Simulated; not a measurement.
With DFT-r²SCAN with PAW potentials, SiC in the hexagonal phase (P6_3mc; Pearson symbol hP16) relaxes to a = 3.079 Å, c = 20.137 Å. Si on 2b has 4 nearest neighbours from 1.88 Å (tetrahedral); Si on 2b has 4 nearest neighbours from 1.88 Å (tetrahedral); Si on 2a has 4 nearest neighbours from 1.89 Å (tetrahedral); Si on 2b has 4 nearest neighbours from 1.89 Å (tetrahedral). Against the elements it lies at -0.30 eV/atom, with no fitted shifts.

The Kohn–Sham gap is 2.13 eV (indirect). The valence maximum lies at Γ and the conduction minimum at M (3 equivalent valleys). HSE06 on the same cell gives 2.65 eV. Electrons at the band edge weigh 0.23, 0.51, 0.55 mₑ (principal values).

The bulk modulus is 227 GPa. Bader charges are Si +2.87 to +2.88, C -2.88 to -2.87 e.

The workflow started from a Materials Project entry (that database holds measured and hypothetical structures alike). Its sites differ from those of the usual phase in this space group: another stacking or structure type. The cell was relaxed with r²SCAN under the symmetry of its start; whether a distortion lowers the energy is not shown. The references are the lowest solids computed at this level, not always the standard phases.

Potentials: the later of the program's two PAW sets.
